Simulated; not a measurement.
FrBr in the zincblende structure

Method: PBEsol, scalar-relativistic; no spin polarisation; PAW, 600 eV, Γ-centred 6×6×6 mesh, 0.05 eV Gaussian smearing; PAW files: the program's generated set soft_2.

```
Fr Br
1.0
     0.00000    4.08500    4.08500
     4.08500    0.00000    4.08500
     4.08500    4.08500    0.00000
Fr Br
1 1
Direct
  0.00000 0.00000 0.00000
  0.25000 0.25000 0.25000
```

The cell came from substitution into a structure type; whether the compound takes it is for experiment to say.

Cell and atoms are those of this level's equilibrium.

Elastic constants come from the stress of slightly strained cells with relaxed atoms, in GPa, Voigt order xx, yy, zz, yz, xz, xy in the Cartesian frame of the vectors above.

```
8.2 7.6 7.6 0.0 0.0 0.0
7.6 8.2 7.6 0.0 0.0 0.0
7.6 7.6 8.2 0.0 0.0 0.0
0.0 0.0 0.0 1.4 0.0 0.0
0.0 0.0 0.0 0.0 1.4 0.0
0.0 0.0 0.0 0.0 0.0 1.4
```

Problem. Is the crystal mechanically stable, and what are its polycrystalline moduli?

Solution. Stable against homogeneous strain: the smallest eigenvalue of the tensor is 0.6 GPa. Hill averages: K = 7.8 GPa, G = 0.7 GPa, E = 2.2 GPa, ν = 0.45.

The equation of state, an independent route, gives B0 = 7.8 GPa, against 7.8 GPa here.

For elements this heavy, spin–orbit coupling would shift levels and gaps; it isn't included here.

Wall time of the runs with 2 atoms in the input, where recorded: PBEsol single point (5 runs), 3.2 to 18 s each; PBEsol elastic-constant run, 66 s. They ran on 4 threads (processor not recorded). Launch command: `dft run input.yaml --threads 4 --pin off --max-ram 4096MiB --backend cpu --events-out ev --progress --plain --runs-dir out`. This isn't a like-for-like benchmark. The program was a development build.
